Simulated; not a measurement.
SbSe2: balancing the decomposition

Method: DFT PBE, scalar-relativistic, plane waves, PAW. Settings: cutoff 420 eV, Γ-centred meshes spaced at most about 0.3 Å⁻¹, and about 0.25 Å⁻¹ or finer for metals (2π included), Gaussian smearing. No spin polarisation.

The zero of energy is the elements' standard structures at the same level; no fitted shifts are applied.

All energies are static (0 K, no zero-point motion). Weakly bound directions are ill-defined at this level, which has no dispersion term (Sb2Se3 Pnma). Spin–orbit coupling, which can matter for Sb, is left out. In SbSe2 Fm-3m an odd number of electrons in the primitive cell allows no gap without spin; a larger cell or a magnetic state could open one. The reference form of Se is held partly by dispersion forces, which this level lacks.

A trial structure of SbSe2 (reached from: random cell; relaxed: space group Fm-3m (No. 225), a = 6.913 Å) has a formation energy of 0.119 eV/atom. At its composition the lowest mixture among the elements and 2 reference phases computed alike (others may be missing) consists of these:

| phase | source | ΔE_f (eV/atom) |
| --- | --- | --- |
| Se (solid) | element | 0.000 |
| Sb2Se3 (Pnma) | Materials Project | -0.263 |

Task: Write the balanced decomposition and find its energy per atom, per formula unit and per mole of formula units.

Result: Balancing Sb and Se gives 2 SbSe2 → Se + Sb2Se3. The left side holds 6 atoms, and the products take 1/6 (Se) and 5/6 (Sb2Se3) of them. The mixture therefore lies at 1/6 × (0.000) + 5/6 × (-0.263) = -0.219 eV/atom. The reaction energy is -0.219 − (0.119) = -0.338 eV/atom. Times 3 atoms that is -1.014 eV per SbSe2, and times 96.485 it is -98 kJ per mole of SbSe2. Decomposition is downhill, so the trial structure is unstable against this mixture.
